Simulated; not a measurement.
Input and command of a calculation (plane waves; scalar-relativistic PAW potentials unless the input names others):

```yaml
crystal:
  lattice:
    - [5.2744290612, 0.0, 0.0]
    - [0.0, 5.2744290612, 0.0]
    - [0.0, 0.0, 5.2744290612]
  atoms:
    - { symbol: Nb, position: [0.0, 0.0, 0.0] }
    - { symbol: Nb, position: [0.5, 0.5, 0.5] }
    - { symbol: Au, position: [0.0, 0.5, 0.25] }
    - { symbol: Au, position: [0.0, 0.5, 0.75] }
    - { symbol: Au, position: [0.25, 0.0, 0.5] }
    - { symbol: Au, position: [0.75, 0.0, 0.5] }
    - { symbol: Au, position: [0.5, 0.75, 0.0] }
    - { symbol: Au, position: [0.5, 0.25, 0.0] }
basis:
  ecutwfc: 420
kpoints:
  mp_grid: { grid: [8, 8, 8] }
hamiltonian:
  xc: pbe
scf:
  occupations: { method: gaussian, width: 1.0 }
  max_iter: 50
output:
  forces: true
  eigenvalues: true
  stress: true
```

```bash
dft run input.yaml --threads 1 --pin off --max-ram 2560MiB --backend cpu --events-out ev --progress --plain --runs-dir out
```

Abridged log:
```
Basis set: ecut = 420 eV, 2897 PW (Γ), exchange–correlation on 72×72×72 points (8 copies of the dense FFT grid, shifted against one another)
Bands: 90, of which v1, the nominal top of the filled ones, is band 70 counted from 1 (69 counted from 0)
Symmetry: 48 space group operations
k-points: 35 of 512
SCF iter   1: F=—  HF=-88001.306901 eV  |F-HF|=—  |Δ(HF+E_count)|=         —  Δρ=1.23e-2  dr2=5.13e-1  ethr=1.77e-3  ⟨swp⟩=5.1  Hψ=9855  notcnv=0
SCF iter   2: F=—  HF=-88001.259679 eV  |F-HF|=—  |Δ(HF+E_count)|=   4.72e-2  Δρ=7.15e-3  dr2=1.81e-1  ethr=3.67e-4  ⟨swp⟩=1.0  Hψ=3640  notcnv=0
SCF iter   3: F=—  HF=-88001.231318 eV  |F-HF|=—  |Δ(HF+E_count)|=   2.84e-2  Δρ=9.13e-4  dr2=1.51e-3  ethr=1.29e-4  ⟨swp⟩=2.0  Hψ=3226  notcnv=0
SCF iter   4: F=—  HF=-88001.231288 eV  |F-HF|=—  |Δ(HF+E_count)|=   3.02e-5  Δρ=1.56e-4  dr2=2.60e-5  ethr=1.08e-6  ⟨swp⟩=2.1  Hψ=4767  notcnv=0
SCF iter   5: F=—  HF=-88001.231183 eV  |F-HF|=—  |Δ(HF+E_count)|=   1.05e-4  Δρ=3.77e-5  dr2=3.21e-6  ethr=1.86e-8  ⟨swp⟩=2.2  Hψ=4800  notcnv=0
SCF iter   6: F=-88001.231182 eV  HF=-88001.231182 eV  |F-HF|=1.30e-8  |Δ(HF+E_count)|=   1.38e-7  Δρ=8.51e-6  dr2=9.63e-8  ethr=7.14e-11  ⟨swp⟩=8.5  Hψ=15167  notcnv=0
SCF 1 converged in 6 iterations: F = -88001.231182 eV  dr2 = 9.63e-8
SCF converged after 6 iterations
Free energy (F): -88001.231182 eV
Harris-Foulkes:  -88001.231182 eV  (|F-HF|=1.30e-8)
Internal energy: -87997.934221 eV  (E = F + TS)
E sigma→0 (E₀):  -87999.582702 eV
Entropy (-TS):   -3.296962 eV (-412.120 meV/atom)
Fermi energy:    19.233141 eV
--- Forces (eV/Å), atoms counted from 1 ---
  atom   1  Nb     0.00000000     0.00000000     0.00000000
  atom   2  Nb     0.00000000     0.00000000     0.00000000
  atom   3  Au     0.00000000     0.00000000     0.00000000
  atom   4  Au     0.00000000     0.00000000     0.00000000
  atom   5  Au     0.00000000     0.00000000     0.00000000
  atom   6  Au     0.00000000     0.00000000     0.00000000
  atom   7  Au     0.00000000     0.00000000     0.00000000
  atom   8  Au     0.00000000     0.00000000     0.00000000
--- Stress (GPa, compression-positive) ---
        1.671308       0.000000       0.000000
        0.000000       1.671308       0.000000
        0.000000       0.000000       1.671308
  P = ⅓ Tr σ = 1.6713 GPa (16.713 kbar)
```

Task: What is wrong with this input?

Result: The fault is a smearing of electronvolts (scf.occupations: {"method": "gaussian", "width": 0.1} → {"method": "gaussian", "width": 1.0}, the first being the value of the sound run). Setting it back cures it. The run converged all the same, with an energy at zero smearing 63.33 meV/atom below the reference's, pressure 1.67 GPa, largest force 0.000 eV/Å, no gap on the mesh, so convergence alone doesn't show that an input is right. A reference run on usual settings, whose relaxation ended at this geometry, converged, and the end of its own relaxation has pressure -0.02 GPa, largest force 0.000 eV/Å, no gap on the mesh.

It took 27 s on 1 thread of AMD EPYC 7R43 64-Core Processor (Zen 3) (shared host), peak memory 0.65 GiB.